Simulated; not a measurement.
Input file for the program:

Input:
```yaml
crystal:
  lattice:
    - [2.2233269488, 0.0, 0.0]
    - [-1.1116634744, 1.9254576186, 0.0]
    - [0.0, 0.0, 8.4268884383]
  atoms:
    - { symbol: Be, position: [0.3333333333, 0.6666666667, 0.6723960215] }
    - { symbol: Be, position: [0.6666666667, 0.3333333333, 0.8918589852] }
    - { symbol: Be, position: [0.3333333333, 0.6666666667, 0.1081410148] }
    - { symbol: Be, position: [0.6666666667, 0.3333333333, 0.3276039785] }
    - { symbol: H, position: [0.0, 0.0, 0.5] }
kpoints:
  mp_grid: { grid: [21, 21, 5] }
hamiltonian:
  xc: r2scan
  dispersion: d4
  pseudopotentials: { paw: { folder: ./paw }, kind: paw }
scf:
  occupations: { method: gaussian, width: 0.05 }
checkpoint: { read: metal.run }
output: { write_density: true, elf: true, volumetric_format: npy }
basis: { fft_grid_basis: typed }
```

Output (shortened):

```
Pseudopotential: Be, paw, valence charge 2
Pseudopotential: H, paw, valence charge 1
Functional definition: r2SCAN
Crystal: 5 atoms, lattice volume = 36.075 Å³
Basis set: ecut = 500 eV, 889 PW (Γ), exchange–correlation on 72×72×256 points (64 copies of the dense FFT grid, shifted against one another)
Bands: 15, of which v1, the nominal top of the filled ones, is band 5 counted from 1 (4 counted from 0)
Symmetry: 12 space group operations
Space group: P-3m1 (ITA 164), of the structure as read, at distance tolerance 3.3e-5 Å
k-points: 218 of 2205
Stability of the state it starts from, as read at its close in the unpolarized treatment …
iter 1 solved again at ethr=4.32e-9 eV; its pass at ethr=3.10e-3 eV (dr2=3.89e-7 eV) is discarded
SCF iter   1: F=—  HF=-388.171014 eV  |F-HF|=—  |Δ(HF+E_count)|=         —  Δρ=2.19e-7  dr2=4.85e-11  dr2_τ=1.26e-13  ethr=4.32e-9  ⟨swp⟩=3.2  Hψ=27527  notcnv=0
preconditioner: auto → none
SCF iter   2: F=-388.171014 eV  HF=-388.171014 eV  |F-HF|=2.05e-10  |Δ(HF+E_count)|=  2.16e-10  Δρ=2.68e-7  dr2=2.36e-10  dr2_τ=6.25e-13  ethr=1.00e-12  ⟨swp⟩=4.0  Hψ=9239  notcnv=0
SCF 1 converged in 2 iterations: F = -388.171014 eV  dr2 = 2.36e-10
SCF converged after 2 iterations
Free energy (F): -388.171014 eV
Harris-Foulkes:  -388.171014 eV  (|F-HF|=2.05e-10)
Internal energy: -388.169221 eV  (E = F + TS)
E sigma→0 (E₀):  -388.170118 eV
Entropy (-TS):   -0.001792 eV (-0.358 meV/atom)
Fermi energy:    7.252245 eV
--- Per-component energies (eV) ---
  E_band       = 17.604924
  E_kinetic    = 96.153614
  E_local      = 5.888482  (includes V_loc(G=0)·N_el)
  E_nonlocal   = 15.383624
  E_hartree    = 1.569191
  E_xc         = -86.158682
  E_vxc        = -100.757866  (∫ρ·V_xc dr)
  E_paw        = -242.192115  (= ΣΔE_a)
  E_vpaw       = -6.380263  (= ΣTr[D̂ρ^β])
  E_aug_tail   = -0.000097  (compensation charges beyond the density's cutoff)
  E_vtau       = 4.179041  (kinetic-family band-sum trace: ∫τ·v_τ [+ j·A + Jᵃ·Aᵃ] dr)
  E_ewald      = -178.498756
  E_disp       = -0.266374  (pairwise vdW)
  E_core_change = -0.048109  (= ΣΔE_core)
  E_smearing   = -0.001792  (= −TS)
  E_closure    = 0.000000  (closes the sum)
  Σ components = -388.171014   (vs F -388.171014, Δ=0.00e0)
  [band-id]    e_kinetic+e_local+e_nonlocal+2·e_hartree+e_vxc+e_vpaw+e_augmentation_tail+e_vtau = 17.604916   (vs E_band 17.604924, Δ=-8.51e-6)
--- Band table (eV; the first three rows and the last of 218) ---
  k-point 0: bands = ["-5.1742", "-3.6139", "-2.9264", "0.7866", "3.9411", "12.2960", "12.6340", "23.3512", "24.8502", "26.2624", "26.2624", "27.1378", "27.1378", "27.9316", "27.9316"]
  k-point 1: bands = ["-5.1255", "-3.9321", "-2.4779", "0.3465", "4.4589", "10.5297", "14.6347", "21.6902", "26.1044", "26.2772", "26.2772", "27.0957", "27.0957", "27.9601", "27.9601"]
  k-point 2: bands = ["-5.0185", "-4.2718", "-1.7818", "-0.4345", "5.3436", "9.1179", "16.9379", "19.3359", "26.3035", "26.3035", "27.0298", "27.0298", "27.1248", "28.0018", "28.0018"]
  k-point 217: bands = ["3.9071", "5.6097", "6.6382", "6.6382", "7.1330", "7.1330", "8.6768", "9.9181", "13.6558", "13.6558", "14.5601", "14.5601", "15.2237", "18.3715", "18.3715"]
```

Cost: very roughly 9 core-seconds on shared cores.

The start of the workflow was typed in or built on a structure type; neither database checked (COD, Materials Project) lists it. Its standing as an ambient phase is unchecked. Symmetry was held in the r²SCAN+D4 relaxation; its stability against distortions is not shown here. Its formation energy is positive at this level, so the cell may be metastable or incomplete.

Potentials: the earlier of the program's two PAW sets. The files were generated under PBE; for other functionals the program regenerates the frozen cores, and for LDA and PBEsol the local potential too.

The program is a plane-wave DFT code.
